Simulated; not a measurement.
Monolayer Ta2F2N (M2XT2 MXene (fcc sites)-type, P-3m1 in the vacuum cell, 5 atoms) under equal strain ε along x and y, atoms relaxed, r²SCAN+D4 in a plane-wave PAW code. Strained cells keep size and symmetry, so buckling is not allowed; words on stability below refer to the unstrained layer.

| ε (%) | tension xx (N/m) |
|---|---|
| -4 | -21.12 |
| -2 | -9.36 |
| 0 | 0.01 |
| 2 | ? |
| 4 | 11.13 |

Fit the shown tensions and predict the withheld one.

A parabola gives σ = -0.01 + 403.3ε + (-3115)ε² N/m, whose slope estimates C11 + C12. At ε = 0.02 that is 6.81 N/m. The run itself gave 5.85 N/m.

The layer was typed in or built on a layer type; whether it exists free-standing was not checked. Symmetry was held in the r²SCAN+D4 relaxation; whether a distortion lowers the energy is not shown. The workflow began spin-polarised and lost its moments. Scalar-relativistic: spin–orbit coupling is off unless named, which matters more the heavier the elements.

Potentials: the later of the program's two PAW sets.
